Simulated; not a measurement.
LiTaS₂:
Space group P6₃/mmc (No. 194); a = b = 3.312 Å, c = 12.639 Å, α = β = 90.00°, γ = 120.00°

```json
[
 {"atom": "S", "site": "4f", "symmetry": "3m.", "x": "0.6667", "y": "0.3333", "z": "0.1250"},
 {"atom": "Ta", "site": "2b", "symmetry": "-6m2", "x": "0.0000", "y": "0.0000", "z": "0.2500"},
 {"atom": "Li", "site": "2a", "symmetry": "-3m.", "x": "0.0000", "y": "0.0000", "z": "0.0000"}
]
```

Relaxed with PBE+D3(BJ).

**Question.** Give the optical modes at the zone centre with their infrared activity from DFPT, PBE+D3(BJ) in a plane-wave PAW code.

**Answer.** Transverse frequencies, without the LO–TO term; a row sums one degenerate level.

```csv
ω (cm⁻¹),degeneracy,IR ((D/Å)²/amu),activity,symmetry
53,2,0.00,IR-inactive,E2g
82,1,0.00,IR-inactive,B1g
225,2,0.00,IR-inactive,E2u
254,2,7.94,IR,E1u
285,2,0.00,IR-inactive,E1g
322,2,0.00,IR-inactive,E2u
333,2,0.00,IR-inactive,E2g
339,1,0.00,IR-inactive,B2u
348,2,7.47,IR,E1u
359,1,7.32,IR,A2u
383,1,0.00,IR-inactive,A1g
392,1,25.85,IR,A2u
395,1,0.00,IR-inactive,B1g
486,1,0.00,IR-inactive,B2u
```

**Question.** How high does the top mode go among those that the LO–TO term moves?

**Answer.** 355 cm⁻¹ for q along x, 355 cm⁻¹ for q along y, 481 cm⁻¹ for q along z.

Space group P6_3/mmc. A made-up cell: these elements were put on the sites of a structure type; the Crystallography Open Database copy checked does not list it. Whether it is the stable phase at ambient conditions was not checked. The cell was relaxed with PBE+D3(BJ) under the symmetry of its start; of distortions, only those at the zone centre were tested. No spin polarisation was allowed. Spin–orbit coupling is left out wherever it is not named.

Potentials: the later of the program's two PAW sets.
